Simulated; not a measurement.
The relaxed structure here is a generated cell of Pt: the first start was made by placing the elements on the sites of a structure type, and the end was not matched to a known phase here, so it may be hypothetical. Known forms of Pt include space group No. 225.

A relaxed structure of Pt. Method: PBEsol (plane waves to 420 eV, PAW, scalar-relativistic).

```
CELL_PARAMETERS angstrom
      4.99534     0.00000     0.00000
      0.00000     4.99534     0.00000
      0.00000     0.00000     4.99534
ATOMIC_POSITIONS crystal
  Pt 0.25000 0.00000 0.50000
  Pt 0.75000 0.00000 0.50000
  Pt 0.00000 0.50000 0.25000
  Pt 0.00000 0.50000 0.75000
  Pt 0.50000 0.25000 0.00000
  Pt 0.50000 0.75000 0.00000
  Pt 0.00000 0.00000 0.00000
  Pt 0.50000 0.50000 0.50000
```

Question: Determine the symmetry and give the standard cell with its independent sites.

Answer: Space group Pm-3n (No. 223); a = 4.9953 Å, b = 4.9953 Å, c = 4.9953 Å, α = 90.00°, β = 90.00°, γ = 90.00°

```csv
atom,site,symmetry,x,y,z
Pt,6c,-4m.2,0.0000,0.5000,0.2500
Pt,2a,m-3.,0.0000,0.0000,0.0000
```

Question: Give the shortest distances between elements (the closest pairs, up to four, under 3.6 Å).

Answer: Pt–Pt 2.50 Å.

```json
{
 "volume_per_atom": "15.58 Å³",
 "band_gap": "zero (metallic)",
 "Density of states at the Fermi level": "about 1.8 states/eV/atom (0.05 eV Fermi–Dirac broadening, 9×9×9 k-mesh)"
}
```

No spin polarisation in the result.

The run could not lower the symmetry of its start; a shaken copy of this end point relaxes with PBEsol to Fm-3m (No. 225), 0.29 eV/atom lower.
